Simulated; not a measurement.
Bulk modulus by a P(V) fit from PBE minus that from r²SCAN (% of the latter), each on its own relaxed cell (plane waves, PAW; no spin–orbit coupling, no Hubbard U), over 14 phases of the class «oxides of main-group metals» (silicon counted among them): what sign and size do you expect?

Mean -10 %, median -10 %, mean absolute 11 %; eight in ten lie between -15 and -8 %, and 7 % are above zero.

Some cases that may be named, with their rank among the 14 from the lowest: SiO2, rutile -15 % (rank 1); Ga2O3, corundum -15 % (rank 2); Mg3SnO, anti-perovskite -10 % (rank 7); Al2O3, corundum -10 % (rank 8); SiCO4, I-4 (Si on 2a, C on 2c, O on 8g) -7 % (rank 13); SiO2, P4_12_12 (Si on 4a, O on 8b) 5 % (rank 14).

The phases are those computed here (of each formula those with measured values and the lowest at some level), not a balanced benchmark, and neither functional is the truth. Pairs that end in unlike spin orders or unlike minima (c/a over 6 % apart, 30 % for weakly bound crystals), magnets with 4f shells, solids of gases and phases set aside for tests are left out.

Typed or built starts, not in the databases checked: Mg3SnO, anti-perovskite; SiCO4, I-4 (Si on 2a, C on 2c, O on 8g). Not the usual ambient phase: SiO2, rutile; SiO2, P4_12_12 (cristobalite; the usual one is quartz); Ga2O3, corundum (the usual one is monoclinic). All cells were relaxed under the symmetry of their starts (and spin orders); stability against distortions was not tested throughout. Scalar-relativistic: spin–orbit coupling is off unless named, which matters more the heavier the elements.

Potentials: the earlier of the program's two PAW sets.

The program is a plane-wave DFT code.
